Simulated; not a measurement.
RbH (rock salt, space group No. 225), DFT-PBEsol with PAW potentials. The conduction-band minimum lies at L, with 4 equivalent valleys. Second derivatives d²E/dk² of the lowest band at one valley (eV·Å²), along Cartesian directions:

| direction | d²E/dk² |
|---|---|
| [100] | 16.66 |
| [010] | 16.66 |
| [001] | 16.66 |
| [110] | 20.58 |
| [101] | 12.74 |
| [011] | 12.74 |

**Question.** Find the principal effective masses, the density-of-states mass and the conductivity mass.

**Answer.** Off-diagonal terms follow from H_xy = H[110] − (H_xx + H_yy)/2, and m*/mₑ = 7.620 eV·Å² over each eigenvalue: 0.31, 0.60, 0.60. One valley's DOS mass (m₁m₂m₃)^(1/3) = 0.48, conductivity mass 3/(Σ 1/mᵢ) = 0.46 mₑ.

**Question.** What effective density of states Nc follows at 300 K for parabolic valleys?

**Answer.** Nc = 2.509e19 × 4 × (0.48)^(3/2) ≈ 3.3e19 cm⁻³.

Space group Fm-3m (rock salt). The workflow started from a Materials Project entry (that database holds measured and hypothetical structures alike); the Crystallography Open Database files this formula in space group No. 225, but the cells were not matched. Whether it is the stable phase at ambient conditions was not checked. The cell was relaxed with PBEsol under the symmetry of its start; its stability against distortions is not shown here. Scalar-relativistic: spin–orbit coupling is off unless named, which matters more the heavier the elements.

Potentials: the later of the program's two PAW sets.

Edges and masses are those of Kohn–Sham bands, whose gap is no quasiparticle gap.
